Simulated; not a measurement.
Magnets with a net moment: moment density against ordering temperature

A working magnet needs a large saturation polarisation and a Curie temperature well above its operating point.

The yardstick is hcp Co. Operating temperature 300 K. The collinear order of each row was imposed and found stable against small rotations, which does not prove it the lowest.

Where the numbers come from: net moment, T_C, mean-field T_C: PBEsol, couplings at constrained moments, classical spins; volume per atom: cell as filed or relaxed beforehand, not relaxed at this level.

The figures follow from the printed values by these rules: μ₀M_s = μ₀μ_B × moment/V = 11.65 T × moment/V; ceiling (μ₀M_s)²/4μ₀ = 198.9 × (μ₀M_s)²; reduced temperature by the Tyablikov value (over 1: not ordered).

| crystal | net moment (μB/atom) | V (Å³/atom) | T_C, Tyablikov (K) | T_C, mean field (K) | μ₀M_s (T) | energy-product ceiling (kJ/m³) | T/T_C |
|---|---|---|---|---|---|---|---|
| fcc Ni | 0.61 | 10.49 | 490 | 590 | 0.677 | 91 | 0.61 |
| CoPt (P4/mmm) | 1.12 | 13.36 | 650 | 880 | 0.977 | 190 | 0.46 |
| hcp Co, reference | 1.59 | 10.64 | 1400 | 1800 | 1.741 | 600 | 0.21 |
| MnSi (P2₁3) | 0.43 | 11.27 | 95 | 250 | 0.444 | 39 | 3.16 |

Magnetic states: fcc Ni ferromagnetic, as set for this run; CoPt ferromagnetic, as set for this run; hcp Co ferromagnetic, as set for this run; MnSi ferromagnetic, as set for this run (the real crystal orders as a long-pitch helix without a net moment at zero field, which needs the spin–orbit coupling left out here). Cells under pressure at the level used (negative: too large): fcc Ni −2 GPa, CoPt −7 GPa, hcp Co −6 GPa, MnSi −2 GPa. Spin–orbit coupling is left out unless named.

Arithmetic for MnSi:

1. μ₀M_s = 11.65 × 0.43/11.27 = 0.444 T
2. energy-product ceiling: 198.9 × 0.444² = 39 kJ/m³
3. T/T_C: 300/95 = 3.16

In order of saturation polarisation, highest first: hcp Co (1.741 ± 0.072), CoPt (0.977 ± 0.040), fcc Ni (0.677 ± 0.028), MnSi (0.444 ± 0.018). The ± follows from allowances picked for this note (net moment 4 %, volume per atom 1 %), carried to first order and added in quadrature; ≈ joins neighbours closer than their two ± added in quadrature. On this figure 0 of 3 candidates do clearly better than the reference.

Wanted are high saturation polarisation and high T_C; no other row betters these on both counts: hcp Co (1.741, 1400). The reference is on the front.

Moments are for 0 K. Mean field overestimates T_C; couplings of metals are not converged in the k mesh. The energy-product ceiling also needs a large anisotropy, which is not computed here. The rows are a sample and no shortlist: familiar crystals first, some related and some not, whatever their agreement with measurement; tables with many equal figures were not kept. Limits of the draw: over 0.05 μB an atom. As a rule kept out of such tables: 4f compounds, cells found unstable in the tests at hand, cells close to a higher symmetry, and runs set to a pressure or over 12 % in volume from the crystal's fullest run.
